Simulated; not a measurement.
Which starts lead to the lowest HfIn₄SiO₆ cell?

Method: DFT PBE, scalar-relativistic, plane waves, PAW. Each cell gets a short relaxation within its symmetry: 420 eV, a coarse mesh through Γ, smearing of 0.15 eV, at most 16 steps to 0.08 eV/Å and 0.8 GPa. No spin polarisation. Energies are free energies per atom, good to about 0.1 eV/atom between metallic cells, end volumes are rough, and groups of ends are read at 0.1 Å.

The candidates are structure types from databases with the species swapped and random cells on Wyckoff sites, with guessed sizes. Not shown: 3 further candidates, unfinished, in doubt or set aside.

```tsv
#	made from	sites	V start (Å³/atom)
1	random sites (P4/mmm)	Hf 1a; In 4n; Si 1d; O 4i, 2g	18.6
2	random sites (P-1)	Hf 1g; In 2i, 1d, 1e; Si 1f; O 2i, 1c, 1b, 2i	17.4
3	random sites (F-43m)	Hf 4a; In 16e; Si 4c; O 24g	17.1
4	KRbFe4S6 cell (Amm2)	Hf 2a; In 8f; Si 2b; O 4d, 4e, 2a, 2b	15.7
5	random sites (Imm2)	Hf 2b; In 8e; Si 2a; O 8e, 2b, 2a	17.6
6	PrYCo6Ni4 cell (Pmmm)	Hf 1e; In 4v; Si 1c; O 2r, 2q, 1h, 1b	17.3
7	random sites (I-4m2)	Hf 2a; In 8i; Si 2d; O 2c, 8h, 2b	17.1
8	random sites (P4/mmm)	Hf 1a; In 2h, 2f; Si 1d; O 4j, 1c, 1b	18.0
9	random sites (P4/mmm)	Hf 1c; In 4m; Si 1d; O 2e, 4o	17.0
10	Li4MnCrO6 cell (C2)	Hf 2b; In 2a, 2b, 2a, 2a; Si 2b; O 4c, 4c, 4c	13.5
11	NaAs4IO6 cell (P6/mmm)	Hf 1a; In 4h; Si 1b; O 6i	16.9
12	LaCeB4Rh6 cell (Pmmm)	Hf 1c; In 2r, 2q; Si 1e; O 1b, 1h, 4v	15.2
13	Li4TiCrO6 cell (C2)	Hf 2a; In 2b, 2a, 2b, 2b; Si 2a; O 4c, 4c, 4c	13.7
14	KAs4IO6 cell (P6/mmm)	Hf 1b; In 4h; Si 1a; O 6i	15.2
15	random sites (R3m)	Hf 3a; In 9b, 3a; Si 3a; O 18c	18.6
16	random sites (P-6m2)	Hf 1e; In 2h, 1d, 1f; Si 1b; O 6n	15.4
17	random sites (R3)	Hf 3a; In 3a, 9b; Si 3a; O 9b, 9b	18.0
18	random sites (Fmmm)	Hf 4b; In 16n; Si 4a; O 8c, 16j	18.7
19	random sites (P4/mmm)	Hf 1c; In 4m; Si 1d; O 1b, 4k, 1a	18.3
20	random sites (Pm)	Hf 1b; In 1b, 2c, 1a; Si 1b; O 2c, 1a, 1b, 2c	19.1
21	random sites (P-1)	Hf 1b; In 2i, 1h, 1c; Si 1e; O 2i, 1g, 2i, 1f	19.5
22	random sites (Cmmm)	Hf 2a; In 8o; Si 2c; O 8q, 4e	17.1
```

Question: What does the screen give?

Answer: The lowest end has space group C2 (No. 5) and 15.8 Å³/atom; only candidate 13 reaches it. The lowest start before relaxing, candidate 10, ends close behind. 1 other end lies within 0.1 eV/atom of it, so the top isn't resolved yet.

```csv
#,E start (eV/atom),E end (eV/atom),end group,V end (Å³/atom),finished,same end as
13,0.74,0.00,C2,15.8,yes,-
10,0.73,0.08,C2,14.7,stopped early,-
17,3.06,0.31,R3,20.7,stopped early,-
5,3.88,0.43,Imm2,17.4,stopped early,-
2,3.08,0.50,P-1,15.8,stopped early,-
20,4.75,0.65,Pm,22.0,stopped early,-
4,3.07,0.69,Amm2,16.5,stopped early,-
12,1.33,0.77,Pmmm,15.5,stopped early,-
3,1.12,0.91,F-43m,14.9,yes,-
7,6.10,1.04,I-4m2,18.1,stopped early,-
6,2.01,1.04,Pmmm,17.2,yes,-
21,1.70,1.14,P-1,16.6,stopped early,-
22,9.52,1.20,Cmmm,18.3,yes,-
15,3.29,1.20,R3m,17.3,stopped early,-
16,5.04,1.24,P-6m2,18.1,yes,-
19,11.58,1.39,P4/mmm,19.9,stopped early,-
11,2.55,1.44,P6/mmm,16.9,yes,-
14,3.41,1.44,P6/mmm,17.0,yes,11
8,6.72,1.50,P4/mmm,31.7,yes,-
1,2.89,1.58,P4/mmm,21.9,yes,-
18,4.07,1.63,Fmmm,15.3,stopped early,-
9,13.37,1.65,P4/mmm,26.4,stopped early,-
```

Energies count from the lowest end; groups are read at 0.1 Å. Cells stopped early, at the step cap or the time limit, are upper bounds. Ends are matched loosely, so a merged end can be a slightly distorted copy, and ends listed apart can be strained forms of one structure.

These runs have no spin–orbit coupling, which can matter for Hf. A magnetic state wasn't ruled out in cells without spin, among them F-43m. The runs shown took about 56 CPU minutes on Intel(R) Xeon(R) Platinum 8175M CPU @ 2.50GHz (Skylake/Cascade Lake), a shared host. Some structure types and database cells were kept out of the candidates from the start, so a known form may be missing.
